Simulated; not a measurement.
Starting cell, SrPt3P (space group P4/nmm):

```
SrPt3P
1.0
    5.77689     0.00000     0.00000
    0.00000     5.77689     0.00000
    0.00000     0.00000     5.39530
Pt Sr P
6 2 2
Direct
  0.50000   0.00000   0.14188
  0.00000   0.50000   0.85812
  0.75000   0.75000   0.50000
  0.75000   0.25000   0.50000
  0.25000   0.25000   0.50000
  0.25000   0.75000   0.50000
  0.50000   0.50000   0.00000
  0.00000   0.00000   0.00000
  0.50000   0.00000   0.72824
  0.00000   0.50000   0.27176
```

The atoms are displaced by Q × the pattern below (from a DFPT mode at Γ, largest move 1; Q in Å), at fixed cell. It is one choice among 2 degenerate patterns.

```csv
atom,x,y,z
Pt1,0.000,0.410,0.000
Pt2,0.000,0.410,0.000
Pt3,-0.029,0.035,0.080
Pt4,0.029,0.035,-0.080
Pt5,-0.029,0.035,-0.080
Pt6,0.029,0.035,0.080
Sr7,0.000,-1.000,0.000
Sr8,0.000,-1.000,0.000
P9,0.000,-0.195,0.000
P10,0.000,-0.195,0.000
```

These are PBEsol (plane waves to 420 eV, PAW, scalar-relativistic) values and carry that method's errors. k mesh 8×8×9 (Γ-centred), Fermi-Dirac smearing 0.05 eV. E stands for the smeared free energy. With partly filled bands, energies and forces of such displacements shift with the k mesh and the smearing. Spin-orbit coupling is left out, though Pt is heavy. SrPt3P is run without spin polarisation. SrPt3P is a known superconductor with this antiperovskite-type structure; the cell here is the computed, relaxed one. SrPt3P was relaxed with its symmetry unable to fall. ΔE is measured from the undisplaced structure.

```
Q (Å)   ΔE (meV/cell)  −dE/dQ from forces (eV/Å)
------  -------------  -------------------------
-0.100            [?]                      2.255
-0.083             77                      1.867
-0.067            [?]                      1.486
-0.050             28                      1.109
-0.033            [?]                      0.737
-0.017              3                      0.368
0.000               0                      0.000
0.017               3                     -0.368
0.033             [?]                     -0.737
0.050              28                     -1.109
0.067             [?]                     -1.486
0.083              77                     -1.867
0.100             [?]                     -2.255
```

**Question.** Complete the blanks.

**Answer.** 
- -0.100, ΔE (meV/cell): 112
- -0.067, ΔE (meV/cell): 49
- -0.033, ΔE (meV/cell): 12
- 0.033, ΔE (meV/cell): 12
- 0.067, ΔE (meV/cell): 49
- 0.100, ΔE (meV/cell): 112

(A displaced cell: forces are minus the slopes of the energy, force constants its curvatures, and phonons follow from these.)
